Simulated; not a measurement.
## Cd₅B₃O₉F: what a change does to the field gradients

Base: a measured structure from the Crystallography Open Database (COD), ions relaxed with PBE at fixed cell.

```
Cd B O F
1.0
     4.02850   -7.98300    0.00000
     4.02850    7.98300    0.00000
    -0.60212    0.00000    3.39400
Cd B O F
5 3 9 1
Direct
  0.24631 0.24631 0.78989
  0.97242 0.73501 0.07456
  0.73501 0.97242 0.07456
  0.65184 0.29856 0.41736
  0.29856 0.65184 0.41736
  0.95952 0.35329 0.83393
  0.35329 0.95952 0.83393
  0.59705 0.59705 0.46606
  0.89576 0.44066 0.03043
  0.44066 0.89576 0.03043
  0.75867 0.60796 0.51223
  0.60796 0.75867 0.51223
  0.15093 0.43985 0.85030
  0.43985 0.15093 0.85030
  0.42451 0.42451 0.37144
  0.82575 0.17392 0.62720
  0.17392 0.82575 0.62720
  0.04039 0.04039 0.18471
```

Sites (sets of like atoms) are named by element and the number of their first atom in this list.

The numbers come from a DFT calculation (PBE, plane waves and PAW, scalar-relativistic, 420 eV cutoff, Γ-centred 3×3×6 k-points, Fermi–Dirac smearing 0.02 eV).

Gradients in 10²¹ V/m², for some of the sites:

| site | atoms | V_zz base | η base | V_zz variant | η variant |
| --- | --- | --- | --- | --- | --- |
| Cd1 | 1 | 4.74 | 0.31 | 4.78 | 0.42 |
| Cd2 | 2 | 5.30 | 0.91 | 5.15 | 0.96 |
| Cd3 | 3 | 5.30 | 0.91 | 5.36 | 0.93 |
| Cd4 | 4 | 4.51 | 0.06 | 4.61 | 0.04 |
| Cd5 | 5 | 4.51 | 0.06 | 4.48 | 0.05 |
| B6 | 6 | 2.63 | 0.07 | 2.63 | 0.06 |
| B8 | 8 | 2.64 | 0.04 | 2.64 | 0.12 |
| O9 | 9 | -4.92 | 0.93 | -4.94 | 0.94 |
| O11 | 11 | -4.62 | 0.69 | -4.57 | 0.49 |
| O12 | 12 | -4.62 | 0.69 | -4.64 | 0.69 |
| O13 | 13 | -3.67 | 0.96 | -3.70 | 0.94 |
| O14 | 14 | -3.67 | 0.96 | -3.69 | 0.96 |
| O15 | 15 | -8.41 | 0.46 | -8.55 | 0.54 |
| F | 18 | 2.05 | 0.72 | 2.06 | 0.67 |

Q: Which change was made?
A. x stretched by 3 %, ions at fixed fractional positions
B. volume scaled by 1.03, ions at fixed fractional positions
C. atom 8 (B) moved by 0.05 Å along (0.023, -0.019, 0.040) Å
D. volume scaled by 0.95, ions at fixed fractional positions

A: C. It leaves 18 symmetry-distinct sites where the base has 11, which no other option does. The largest change of V_zz is on Cd2, from 5.30 to 5.15. The whole tensor moves most on O15, by 0.73 along its most changed direction. In per cent, |V_zz| changes by -3 to +2 on Cd, 0 on B, -1 to +2 on O, 0 on F (all sites that start above 0.5). Where |V_zz| stays above 0.1, η moves most on O11, from 0.69 to 0.49. The table leaves out 4 of the 18 sites, with |V_zz| up to 7.28; their tensors move by 0.05 at most along any direction. The statements above cover all sites.

Without spin–orbit coupling (the program notes it for Cd) the gradients can shift by some per cent, and by up to a factor of two, as the program warns.
For the variant: The atoms aren't relaxed after the move (largest force 1.9 eV/Å).

Timing: 5 timed runs behind this (inputs of 18 atoms) needed 68 s to 4.3 min of wall time each (median 77 s), on 2 threads of Intel Xeon at 2.5 GHz (Skylake/Cascade Lake). Launch command: `dft run input.yaml --threads 2 --pin off --max-ram 5120MiB --backend cpu --events-out ev --progress --plain --runs-dir out`. The hosts were shared with other jobs. The program was a development build.
